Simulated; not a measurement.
MoAs$_{4}$Ge$_{2}$:
```
CELL_PARAMETERS angstrom
      3.64749     0.00000     0.00000
     -1.82375     3.15882     0.00000
      0.00000     0.00000    46.00000
ATOMIC_POSITIONS crystal
  As 0.33333 0.66667 0.39102
  Ge 0.66667 0.33333 0.41603
  As 0.66667 0.33333 0.46828
  Mo 0.00000 0.00000 0.50000
  As 0.66667 0.33333 0.53172
  Ge 0.66667 0.33333 0.58397
  As 0.33333 0.66667 0.60898
```
The layer is periodic in x and y and isolated along z.

In-plane strain on the r²SCAN+D4-relaxed layer, atoms relaxed; plane-wave PAW r²SCAN+D4. Band edges on the k-mesh, from the upper vacuum level. Strained cells keep their symmetry and size, so buckling under compression is not allowed; words on stability below refer to the unstrained layer.

| strain x / y (%) | ΔE (meV/atom) | tension xx (N/m) | tension yy (N/m) | thickness (Å) | VBM (eV) | CBM (eV) |
|---|---|---|---|---|---|---|
| -2 / -2 | 10.5 | -5.30 | -5.30 | 10.12 | -5.04 | -4.34 |
| -1 / 0 | 1.0 | -1.95 | -0.56 | 10.05 | -5.16 | -4.53 |
| 0 / 0 | 0.0 | 0.01 | 0.01 | 10.03 | -5.19 | -4.59 |
| 1 / 0 | 1.0 | 1.85 | 0.59 | 10.01 | -5.17 | -4.65 |
| 2 / 2 | 9.8 | 4.59 | 4.59 | 9.94 | -5.12 | -4.81 |

Space group P-6m2 (MA2Z4 (prismatic core, outer Z over the empty site)-type). The layer was typed in or built on a layer type; whether it exists free-standing was not checked. The r²SCAN+D4 relaxation kept the symmetry of its start; whether a distortion lowers the energy is not shown. The run is not spin-polarised. Scalar-relativistic: spin–orbit coupling is off unless named, which matters more the heavier the elements.

Potentials: the later of the program's two PAW sets.

Edges and masses are those of Kohn–Sham bands, whose gap is no quasiparticle gap.
